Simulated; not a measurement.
Single point with r2SCAN, no spin polarisation. Cutoff 500 eV, PAW datasets, 5×5×3 Γ-centred k mesh, methfessel-paxton filling (width 0.0766 eV).

Computed maps in the lattice plane spanned by b (left to right, 5.45 Å, 17 points from zero) and c (bottom to top, 10.27 Å, 26 points from zero), 90° apart, at height 0.233 along a. The fields are smooth PAW ones with compensation charges, not the true ones near nuclei.

Valence density. Digits on a logarithmic scale: 0 up to 0.03 e/Å³, each further digit a factor of 1.6, 9 from 1.3 e/Å³ up:
```
45677754200112234
56899986310000123
57996997410000013
47999986410000012
45789875200000112
34566543100123333
33333210013456654
42110000025789875
42100000146899997
53100000147996997
53210000136899986
44322110024577765
44444442111344544
45577775310012234
45799997530000123
36896598631000002
35899898642000001
24689987532110000
02456665433333210
00123333345666542
20000112357899864
31000002468989985
32000001368956986
43210000357999975
44322100135777755
44454431113444444
```

ELF. Ten even steps from '0' (0.00) to '9' (0.91):
```
12689985100111011
27998998500000001
58964799730000001
58987999720000001
37899998500000000
13688885000244310
10134420005888863
30000000058999987
51000000279997898
51000000379974698
21000000058998997
11101110015899862
11125774000355311
11489998600001111
14898999840000011
27983389851000000
38997589741000000
27999998520000000
02788874211244310
00134421124788872
20000000258999997
30000001479857998
20000001589833897
11100000489998984
11111000068999841
11135530004775211
```

Task: The cell is GaAgCl₄. Which atoms lie within 0.2 Å of this plane, and where (fractions of b and c)?

Result: Cl at (0.27, 0.38), Cl at (0.77, 0.62), Cl at (0.73, 0.12), Cl at (0.23, 0.88). The whole cell:
```
Ag Ga Cl
1.0
     5.44944    0.00000    0.00000
     0.00000    5.44944    0.00000
     0.00000    0.00000   10.27146
Ag Ga Cl
2 2 8
Direct
  0.00000 0.00000 0.50000
  0.00000 0.00000 0.00000
  0.00000 0.50000 0.25000
  0.50000 0.00000 0.75000
  0.23290 0.26724 0.37595
  0.26724 0.76710 0.62405
  0.76710 0.73276 0.37595
  0.73276 0.23290 0.62405
  0.23290 0.73276 0.12405
  0.26724 0.23290 0.87595
  0.76710 0.26724 0.12405
  0.73276 0.76710 0.87595
```

Origin: a known structure type with other elements, at an estimated volume, so it need not be a known compound. Caveats: atoms or cell far from equilibrium.

The run behind this (12 atoms in its input) took 3.2 min (wall time) on one thread of Intel Xeon 6975P-C (Granite Rapids). Command: `dft run input.yaml --threads 1 --pin off --max-ram 2560MiB --backend cpu --events-out ev --progress --plain --runs-dir out`. The host was shared, so the time is rough. The program was a development build.
